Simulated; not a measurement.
KNbO3 (space group R3m)

```
CELL_PARAMETERS angstrom
      2.86849     1.65612     2.35478
     -2.86849     1.65612     2.35478
      0.00000    -3.31224     2.35478
ATOMIC_POSITIONS crystal
  K  0.98756 0.98756 0.98756
  Nb 0.50092 0.50092 0.50092
  O  0.96459 0.47020 0.47020
  O  0.47020 0.96459 0.47020
  O  0.47020 0.47020 0.96459
```

Equation-of-state scan: isotropic scaling of the cell above, V₀ being its volume. The atoms relax within the cell's symmetry.

Calculation: PBE (plane waves to 420 eV, PAW, scalar-relativistic). k mesh 8×8×8 (Γ-centred), Fermi-Dirac smearing 0.05 eV. Compression counts positive. KNbO3 is run without spin polarisation. KNbO3 was relaxed with its symmetry unable to fall. This structure of KNbO3 comes from the Materials Project. R3m is the symmetry of its low-temperature rhombohedral phase; at ambient conditions KNbO3 is orthorhombic (space group No. 38).

At one point of the scan the stress tensor (GPa) is:

```
   -8.2      0.0      0.0
    0.0     -8.2      0.0
    0.0      0.0     -6.9
```

Q: Which point is it?
A) V/V₀ = 1.027
B) V/V₀ = 1.080
C) V/V₀ = 1.160
D) V/V₀ = 1.053

A: C, V/V₀ = 1.160

(A scan under strain: stresses follow from slopes of the energy per volume, elastic moduli from its curvatures.)
